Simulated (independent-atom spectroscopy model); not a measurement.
X-ray reflectivity of NbN / GaN

Model calculation of the specular X-ray reflectivity by Parratt recursion with Névot-Croce roughness and Henke factors; no beam divergence or background; θ is the grazing angle of incidence, not 2θ. Photon energy 6930.3 eV; layers from the top.

```
layer  density (g/cm³)  thickness (nm)  roughness of its top (nm)
  NbN             8.03            3.24                       0.61
  GaN             6.15       substrate                       0.33
```

(θ (°), log₁₀ R): (0.100, -0.01), (0.150, -0.02), (0.200, -0.03), (0.250, -0.04), (0.300, -0.05), (0.350, -0.08), (0.400, -0.33), (0.450, -0.79), (0.500, -1.04), (0.550, -1.24), (0.600, -1.41), (0.650, -1.56), (0.700, -1.70), (0.750, -1.83), (0.800, -1.96), (0.850, -2.08), (0.900, -2.21), (0.950, -2.34), (1.000, -2.47), (1.050, -2.60), (1.100, -2.73), (1.150, -2.87), (1.200, -3.01), (1.250, -3.16), (1.300, -3.31), (1.350, -3.48), (1.400, -3.65), (1.450, -3.83), (1.500, -4.01), (1.550, -4.19), (1.600, -4.37), (1.650, -4.53), (1.700, -4.64), (1.750, -4.71), (1.800, -4.73), (1.850, -4.72), (1.900, -4.71), (1.950, -4.69), (2.000, -4.69), (2.050, -4.69)

The reflectivity stays below one half from 0.4° on. Away from its ends the grid shows 1 minimum deeper than 0.02 in log₁₀ R, and log₁₀ R is -4.7 at 2.05°.
